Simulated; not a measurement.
In DFT-PBEsol with PAW potentials, In$_{3}$Ru in the tetragonal phase (P4_2/mnm; In on 8j, In on 4c, Ru on 4f) relaxes to a = 6.983 Å, c = 7.236 Å. Its formation energy from the elements is -0.15 eV/atom, with no fitted shifts.

The Kohn–Sham gap is 0.18 eV (indirect). The valence maximum lies on the A–Z line, 11 % of the way from A and the conduction minimum on the Γ–Z line, 78 % of the way from Γ (2 equivalent valleys). Electrons at the band edge weigh 0.50, 0.75, 0.75 mₑ (principal values). The hole mass is 0.20, 0.23, 1.1 mₑ (principal values).

An equation-of-state fit gives a bulk modulus of 95.4 GPa.

The workflow started from a Materials Project entry (that database holds measured and hypothetical structures alike); the Crystallography Open Database copy checked does not list it. Whether it is the stable phase at ambient conditions was not checked. The PBEsol relaxation kept the symmetry of its start; its stability against distortions is not shown here. The run is not spin-polarised. The references are the lowest solids computed at this level, not always the standard phases. Spin–orbit coupling is left out wherever it is not named.

Potentials: the later of the program's two PAW sets.
